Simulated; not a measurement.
Zr$_{2}$S:
```xyz
3
Lattice="3.5423 0.0000 0.0000 -1.7711 3.0677 0.0000 0.0000 0.0000 32.0000" Properties=species:S:1:pos:R:3 pbc="T T F"
Zr     1.7711     1.0226    14.6094
S      0.0000     0.0000    16.0000
Zr     0.0000     2.0451    17.3906
```
Free-standing layer in the xy plane with vacuum along z and no interaction between images.

Relaxed with r²SCAN+D4.

**Question.** All from plane-wave PAW r²SCAN+D4, unless another level is named. Give the electronic character.

**Answer.** metallic.

**Question.** Predict the work function.

**Answer.** 4.20 eV.

**Question.** Predict the gap with spin–orbit coupling.

**Answer.** none.

Space group P-3m1 (1T M2X-type). The layer was typed in or built on a layer type; whether it exists free-standing was not checked. The r²SCAN+D4 relaxation kept the symmetry of its start; whether a distortion lowers the energy is not shown. No spin polarisation was allowed. Scalar-relativistic: spin–orbit coupling is off unless named, which matters more the heavier the elements.

Potentials: the later of the program's two PAW sets.
